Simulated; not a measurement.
A run. Input:

Input:
```yaml
crystal:
  lattice:
    - [-1.7365654652, 1.7365654652, 5.8765202883]
    - [1.7365654652, -1.7365654652, 5.8765202883]
    - [1.7365654652, 1.7365654652, -5.8765202883]
  atoms:
    - { symbol: Nb, position: [0.2493963739, 0.2493963739, 0.0] }
    - { symbol: Nb, position: [0.9993963739, 0.4993963739, 0.5] }
    - { symbol: As, position: [0.6676036261, 0.6676036261, 0.0] }
    - { symbol: As, position: [0.4176036261, 0.9176036261, 0.5] }
kpoints:
  mp_grid: { grid: [16, 16, 16] }
basis: { xc_grid: 2 }
hamiltonian:
  xc: pbe
  pseudopotentials: { paw: { folder: ./paw }, kind: paw }
scf:
  occupations: { method: gaussian, width: 0.05 }
relax:
  f_tol: 0.01
  max_steps: 60
  cell: { stress_tol: 0.015 }
output: { eigenvalues: true }
```

Output (shortened):

```
basis.fft_grid_basis auto: the FFT boxes are laid along the combinations [[1, 0, 1], [0, 1, 1], [0, 0, 1]] of the cell's own vectors, 3.473, 3.473 and 6.369 Å …
Pseudopotential: Nb, paw, valence charge 13
Pseudopotential: As, paw, valence charge 15
Functional definition: PBE
Crystal: 4 atoms, lattice volume = 70.886 Å³
Basis set: ecut = 420 eV, 1395 PW (Γ), FFT grids on a1+a3, a2+a3, a3, exchange–correlation on 48×48×90 points (8 copies of the dense FFT grid, shifted against one another)
Bands: 34, of which v1, the nominal top of the filled ones, is band 28 counted from 1 (27 counted from 0)
Symmetry: 8 space group operations
Space group: I41md (ITA 109), of the structure as read, at distance tolerance 4.1e-5 Å
k-points: 349 of 4096 (time reversal used)
SCF iter   1: F=—  HF=-18820.292233 eV  |F-HF|=—  |Δ(HF+E_count)|=         —  Δρ=5.24e-2  dr2=2.05e0  ethr=3.10e-3  ⟨swp⟩=5.8  Hψ=46441  notcnv=0
preconditioner: auto → Kerker (q_TF=auto, 2.623 Å⁻¹)
SCF iter   2: F=—  HF=-18819.891282 eV  |F-HF|=—  |Δ(HF+E_count)|=   4.01e-1  Δρ=3.24e-2  dr2=7.44e-1  ethr=3.10e-3  ⟨swp⟩=2.0  Hψ=16210  notcnv=0  defer=521
SCF iter   3: F=—  HF=-18819.686324 eV  |F-HF|=—  |Δ(HF+E_count)|=   2.05e-1  Δρ=4.12e-3  dr2=1.08e-2  ethr=1.33e-3  ⟨swp⟩=3.1  Hψ=22730  notcnv=0  defer=521
SCF iter   4: F=—  HF=-18819.687246 eV  |F-HF|=—  |Δ(HF+E_count)|=   9.21e-4  Δρ=1.32e-3  dr2=1.17e-3  ethr=1.94e-5  ⟨swp⟩=2.0  Hψ=22384  notcnv=0  defer=523
SCF iter   5: F=—  HF=-18819.686469 eV  |F-HF|=—  |Δ(HF+E_count)|=   7.77e-4  Δρ=4.92e-4  dr2=2.12e-4  ethr=2.09e-6  ⟨swp⟩=2.0  Hψ=19728  notcnv=0  defer=523
SCF iter   6: F=—  HF=-18819.686455 eV  |F-HF|=—  |Δ(HF+E_count)|=   1.37e-5  Δρ=1.84e-4  dr2=3.21e-5  ethr=3.78e-7  ⟨swp⟩=2.0  Hψ=20422  notcnv=0  defer=523
SCF iter   7: F=—  HF=-18819.686435 eV  |F-HF|=—  |Δ(HF+E_count)|=   2.03e-5  Δρ=3.27e-5  dr2=7.18e-7  ethr=5.74e-8  ⟨swp⟩=2.9  Hψ=20186  notcnv=0  defer=523
SCF iter   8: F=-18819.686435 eV  HF=-18819.686435 eV  |F-HF|=1.16e-8  |Δ(HF+E_count)|=   1.69e-7  Δρ=5.73e-6  dr2=2.68e-8  ethr=1.79e-10  ⟨swp⟩=9.5  Hψ=54430  notcnv=0
SCF 1 converged in 8 iterations: F = -18819.686435 eV  dr2 = 2.68e-8
relax step   1: F+E_penalty+E_count = -18819.68643452 eV  Δ(F+E_penalty+E_count) = +0.000e0 eV  max|allowed force component| = 3.979e-4 eV/Å  Δτ_max = 0.0000 Å  P = -0.043 GPa  Ω = 70.886 Å³  (8 SCF iters, dr2 threshold 1.00e-7 eV, accepted)
Crystal: 4 atoms, lattice volume = 70.841 Å³
iter 1 solved again at ethr=6.69e-9 eV; its pass at ethr=3.10e-3 eV (dr2=3.75e-6 eV) is discarded
SCF iter   1: F=—  HF=-18819.686459 eV  |F-HF|=—  |Δ(HF+E_count)|=         —  Δρ=6.91e-5  dr2=4.39e-6  ethr=6.69e-9  ⟨swp⟩=2.9  Hψ=57906  notcnv=0
preconditioner: auto → Kerker (q_TF=auto, 2.623 Å⁻¹)
SCF iter   2: F=—  HF=-18819.686441 eV  |F-HF|=—  |Δ(HF+E_count)|=   1.79e-5  Δρ=4.16e-5  dr2=1.70e-6  ethr=6.69e-9  ⟨swp⟩=1.1  Hψ=11907  notcnv=0
SCF iter   3: F=—  HF=-18819.686440 eV  |F-HF|=—  |Δ(HF+E_count)|=   4.76e-7  Δρ=7.83e-6  dr2=5.12e-8  ethr=3.04e-9  ⟨swp⟩=2.0  Hψ=15351  notcnv=0
SCF iter   4: F=—  HF=-18819.686440 eV  |F-HF|=—  |Δ(HF+E_count)|=   7.33e-9  Δρ=3.44e-6  dr2=7.89e-9  ethr=9.13e-11  ⟨swp⟩=2.0  Hψ=20943  notcnv=0
iter 5 did not close the SCF: its close was put off for the readings that it lacked (scf_convergence_deferred on its scf_iter line)
SCF iter   5: F=-18819.686440 eV  HF=-18819.686440 eV  |F-HF|=2.18e-11  |Δ(HF+E_count)|=   6.42e-9  Δρ=1.08e-6  dr2=8.02e-10  ethr=1.41e-11  ⟨swp⟩=2.0  Hψ=20926  notcnv=0
SCF iter   6: F=-18819.686440 eV  HF=-18819.686440 eV  |F-HF|=2.18e-11  |Δ(HF+E_count)|=  1.67e-10  Δρ=4.09e-7  dr2=9.57e-11  ethr=1.43e-12  ⟨swp⟩=1.7  Hψ=35085  notcnv=0
SCF 2 converged in 6 iterations: F = -18819.686440 eV  dr2 = 9.57e-11
relax step   2: F+E_penalty+E_count = -18819.68644046 eV  Δ(F+E_penalty+E_count) = -5.943e-6 eV  max|allowed force component| = 4.182e-4 eV/Å  Δτ_max = 0.0002 Å  P = +0.052 GPa  Ω = 70.841 Å³  energy of the carried Pulay correction = +7.438e-6 eV  (6 SCF …
Crystal: 4 atoms, lattice volume = 70.866 Å³
iter 1 solved again at ethr=1.74e-9 eV; its pass at ethr=3.10e-3 eV (dr2=9.77e-7 eV) is discarded
SCF iter   1: F=—  HF=-18819.686460 eV  |F-HF|=—  |Δ(HF+E_count)|=         —  Δρ=3.64e-5  dr2=1.15e-6  ethr=1.74e-9  ⟨swp⟩=2.9  Hψ=58253  notcnv=0
preconditioner: auto → Kerker (q_TF=auto, 2.623 Å⁻¹)
SCF iter   2: F=—  HF=-18819.686442 eV  |F-HF|=—  |Δ(HF+E_count)|=   1.74e-5  Δρ=2.20e-5  dr2=4.50e-7  ethr=1.74e-9  ⟨swp⟩=1.0  Hψ=11880  notcnv=0
SCF iter   3: F=—  HF=-18819.686442 eV  |F-HF|=—  |Δ(HF+E_count)|=   1.29e-7  Δρ=3.86e-6  dr2=1.12e-8  ethr=8.03e-10  ⟨swp⟩=2.0  Hψ=15359  notcnv=0
SCF iter   4: F=—  HF=-18819.686442 eV  |F-HF|=—  |Δ(HF+E_count)|=  5.78e-10  Δρ=1.08e-6  dr2=8.06e-10  ethr=2.00e-11  ⟨swp⟩=2.0  Hψ=20945  notcnv=0
SCF iter   5: F=—  HF=-18819.686442 eV  |F-HF|=—  |Δ(HF+E_count)|=   1.09e-9  Δρ=4.82e-7  dr2=1.61e-10  ethr=1.44e-12  ⟨swp⟩=2.0  Hψ=20684  notcnv=0
SCF iter   6: F=—  HF=-18819.686442 eV  |F-HF|=—  |Δ(HF+E_count)|=  2.55e-11  Δρ=2.04e-7  dr2=2.52e-11  ethr=1.00e-12  ⟨swp⟩=2.0  Hψ=20586  notcnv=0
SCF iter   7: F=-18819.686442 eV  HF=-18819.686442 eV  |F-HF|=3.64e-12  |Δ(HF+E_count)|=    0.00e0  Δρ=4.31e-8  dr2=1.01e-12  ethr=1.00e-12  ⟨swp⟩=4.0  Hψ=48196  notcnv=0
SCF 3 converged in 7 iterations: F = -18819.686442 eV  dr2 = 1.01e-12
relax step   3: F+E_penalty+E_count = -18819.68644204 eV  Δ(F+E_penalty+E_count) = -7.517e-6 eV  max|allowed force component| = 1.843e-4 eV/Å  Δτ_max = 0.0001 Å  P = +0.000 GPa  Ω = 70.866 Å³  energy of the carried Pulay correction = +3.395e-6 eV  (7 SCF iters, accepted)
Crystal: 4 atoms, lattice volume = 70.866 Å³
iter 1 solved again at ethr=1.00e-8 eV; its pass at ethr=3.10e-3 eV (dr2=5.61e-6 eV) is discarded
SCF iter   1: F=—  HF=-18819.686452 eV  |F-HF|=—  |Δ(HF+E_count)|=         —  Δρ=4.74e-7  dr2=5.05e-11  ethr=1.00e-8  ⟨swp⟩=3.3  Hψ=81768  notcnv=0
preconditioner: auto → Kerker (q_TF=auto, 2.623 Å⁻¹)
SCF iter   2: F=—  HF=-18819.686438 eV  |F-HF|=—  |Δ(HF+E_count)|=   1.41e-5  Δρ=3.00e-7  dr2=1.27e-11  ethr=1.00e-12  ⟨swp⟩=2.6  Hψ=22823  notcnv=0
iter 3 did not close the SCF: its close was put off for the readings that it lacked (scf_convergence_deferred on its scf_iter line)
SCF iter   3: F=-18819.686438 eV  HF=-18819.686438 eV  |F-HF|=0.00e0  |Δ(HF+E_count)|=  1.46e-11  Δρ=1.45e-7  dr2=3.46e-12  ethr=1.00e-12  ⟨swp⟩=1.0  Hψ=11866  notcnv=0
iter 4 did not close the SCF: its close was put off for the readings that it lacked (scf_convergence_deferred on its scf_iter line)
SCF iter   4: F=-18819.686438 eV  HF=-18819.686438 eV  |F-HF|=0.00e0  |Δ(HF+E_count)|=    0.00e0  Δρ=1.28e-8  dr2=1.03e-13  ethr=1.00e-12  ⟨swp⟩=1.0  Hψ=11866  notcnv=0
iter 5 did not close the SCF: its close was put off for the readings that it lacked (scf_convergence_deferred on its scf_iter line)
SCF iter   5: F=-18819.686438 eV  HF=-18819.686438 eV  |F-HF|=7.28e-12  |Δ(HF+E_count)|=  7.28e-12  Δρ=4.87e-9  dr2=1.57e-14  ethr=1.00e-12  ⟨swp⟩=1.0  Hψ=11866  notcnv=0
iter 6 did not close the SCF: its close was put off for the readings that it lacked (scf_convergence_deferred on its scf_iter line)
SCF iter   6: F=-18819.686438 eV  HF=-18819.686438 eV  |F-HF|=0.00e0  |Δ(HF+E_count)|=  7.28e-12  Δρ=3.85e-9  dr2=9.20e-15  ethr=1.00e-12  ⟨swp⟩=1.0  Hψ=11866  notcnv=0
SCF iter   7: F=-18819.686438 eV  HF=-18819.686438 eV  |F-HF|=0.00e0  |Δ(HF+E_count)|=    0.00e0  Δρ=1.53e-9  dr2=1.36e-15  ethr=1.00e-12  ⟨swp⟩=2.0  Hψ=34589  notcnv=0
SCF 4 converged in 7 iterations: F = -18819.686438 eV  dr2 = 1.36e-15
relax step   4: F+E_penalty+E_count = -18819.68643808 eV  Δ(F+E_penalty+E_count) = +3.960e-6 eV  max|allowed force component| = 1.841e-4 eV/Å  Δτ_max = 0.0000 Å  P = +0.000 GPa  Ω = 70.866 Å³  stress off target by 5.52e-4 GPa  SCF on the basis re-selected at …
basis re-selected at this cell: Δ(F+E_penalty+E_count) = +3.960e-6 eV, ΔP =  0.000 GPa vs the last step
the relaxation is at rest under the 8 symmetry operations that the run kept from its start: a minimum is not shown …
SCF converged after 7 iterations
Stability not checked: this state was not tested for a lower state beside it, because too few of the mixer's solves of this state at the end of the SCF gave a …
Free energy (F): -18819.686438 eV
Harris-Foulkes:  -18819.686438 eV  (|F-HF|=0.00e0)
Internal energy: -18819.685702 eV  (E = F + TS)
E sigma→0 (E₀):  -18819.686070 eV
Entropy (-TS):   -0.000736 eV (-0.184 meV/atom)
Fermi energy:    15.638043 eV
--- Per-component energies (eV) ---
  E_band       = -521.199754
  E_kinetic    = 941.782350
  E_local      = -4817.178269  (includes V_loc(G=0)·N_el)
  E_nonlocal   = -596.473814
  E_hartree    = 2481.283730
  E_xc         = -474.032952
  E_vxc        = -551.462074  (∫ρ·V_xc dr)
  E_paw        = -10191.877858  (= ΣΔE_a)
  E_vpaw       = -460.435463  (= ΣTr[D̂ρ^β])
  E_aug_tail   = 0.000059  (compensation charges beyond the density's cutoff)
  E_ewald      = -6163.188947
  E_smearing   = -0.000736  (= −TS)
  E_closure    =  0.000000  (closes the sum)
  Σ components = -18819.686438   (vs F -18819.686438, Δ=0.00e0)
  [band-id]    e_kinetic+e_local+e_nonlocal+2·e_hartree+e_vxc+e_vpaw+e_augmentation_tail = -521.199753   (vs E_band -521.199754, Δ=9.64e-7)
--- Forces (eV/Å), atoms counted from 1 ---
  atom   1  Nb     0.00000000     0.00000000     0.00018411
  atom   2  Nb     0.00000000     0.00000000     0.00018411
  atom   3  As     0.00000000     0.00000000    -0.00018412
  atom   4  As     0.00000000     0.00000000    -0.00018412
  max |Σ_I F_I| component: 8.55e-9 eV/Å
--- Stress (GPa, compression-positive) ---
        0.000552       0.000000       0.000000
        0.000000       0.000552       0.000000
        0.000000       0.000000      -0.000481
  P = ⅓ Tr σ = 0.0002 GPa (0.002 kbar)
--- Band table (eV; the first three rows and the last of 349) ---
  k-point 0: bands = ["-39.5114", "-39.4857", "-19.8722", "-19.8722", "-19.8594", "-19.8552", "-19.8521", "-19.8507", "-19.8460", "-19.8460", "-19.8452", "-19.8429", "-15.7064", "-15.6111", "-15.6111", "-15.4699", "-15.4699", "-15.4153", "2.5170", "4.7042", …
  k-point 1: bands = ["-39.5103", "-39.4851", "-19.8725", "-19.8720", "-19.8591", "-19.8551", "-19.8528", "-19.8516", "-19.8460", "-19.8459", "-19.8444", "-19.8425", "-15.7026", "-15.6181", "-15.6166", "-15.4774", "-15.4749", "-15.4149", "2.6106", "4.7351", …
  k-point 2: bands = ["-39.5072", "-39.4836", "-19.8733", "-19.8713", "-19.8582", "-19.8555", "-19.8541", "-19.8535", "-19.8457", "-19.8456", "-19.8428", "-19.8415", "-15.6935", "-15.6379", "-15.6303", "-15.4974", "-15.4890", "-15.4149", "2.8783", "4.8137", …
  k-point 348: bands = ["-39.4985", "-39.4985", "-19.8738", "-19.8738", "-19.8567", "-19.8567", "-19.8514", "-19.8514", "-19.8446", "-19.8446", "-19.8444", "-19.8444", "-15.6186", "-15.6186", "-15.5628", "-15.5628", "-15.4623", "-15.4623", "3.4176", "3.4176", …
--- Relaxed structure (3 steps of the walk, 2 accepted, 1 SCFs on fresh bases) ---
  F+E_penalty+E_count = -18819.68643808 eV   max|allowed force component| = 1.841e-4 eV/Å   (the final SCF, on the basis selected at the relaxed cell)
  cell:  # Å, volume = 70.8655 Å³
    - [-1.7365654142084166, 1.7365654142084166, 5.874796105835212]
    - [1.7365654142084166, -1.7365654142084166, 5.874796105835212]
    - [1.7365654142084166, 1.7365654142084166, -5.874796105835212]
  atoms:
    - { symbol: Nb, position: [0.24938899078499804, 0.24938899078499804, 0.0] }
    - { symbol: Nb, position: [0.9993889907849981, 0.4993889907849981, 0.5] }
    - { symbol: As, position: [0.6676110092150019, 0.6676110092150019, 0.0] }
    - { symbol: As, position: [0.4176110092150019, 0.9176110092150019, 0.49999999999999994] }
```

Cost: about 2.6 core-minutes (a rough figure) on shared cores.

Space group I4_1md. The cell was relaxed with PBE under the symmetry of its start. No spin polarisation was allowed. Scalar-relativistic: spin–orbit coupling is off unless named, which matters more the heavier the elements.

Potentials: the earlier of the program's two PAW sets.

The program is a plane-wave DFT code.
